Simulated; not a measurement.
SiRu:
```
SiRu
1.0
    2.91296     0.00000     0.00000
    0.00000     2.91296     0.00000
    0.00000     0.00000     2.91296
Si Ru
1 1
Direct
  0.50000   0.50000   0.50000
  0.00000   0.00000   0.00000
```

Relaxed with r²SCAN. Special points in fractions of this cell's reciprocal vectors: Γ (0.000, 0.000, 0.000); X (0.000, 0.500, 0.000); M (0.500, 0.500, 0.000); R (0.500, 0.500, 0.500).

Task: List the band energies nearest the Fermi level at these points for plane-wave PAW r²SCAN.

Result: In eV from the Fermi level; about four levels below and three above (degenerate sets whole), none deeper than 8.9 eV; points with the same levels are listed once.

```json
[
 {"k": "Γ", "below": "-5.49 -5.49 -1.12 -1.12 -1.12", "above": "2.72 2.72 2.72"},
 {"k": "X", "below": "-4.41 -3.68 -3.68 -0.77", "above": "1.20 5.43 9.40 9.40"},
 {"k": "M", "below": "-4.71 -4.71 -2.80 -2.80", "above": "0.68 3.53 4.64"},
 {"k": "R", "below": "-7.72 -7.72 -7.72 -3.18", "above": "0.79 0.79 2.78 2.78 2.78"}
]
```

Space group Pm-3m (CsCl type). The workflow started from a Materials Project entry (that database holds measured and hypothetical structures alike); the Crystallography Open Database copy checked does not list it. Its standing as an ambient phase is unchecked. Symmetry was held in the r²SCAN relaxation; its stability against distortions is not shown here. No spin polarisation was allowed. Scalar-relativistic: spin–orbit coupling is off unless named, which matters more the heavier the elements.

Potentials: the later of the program's two PAW sets.
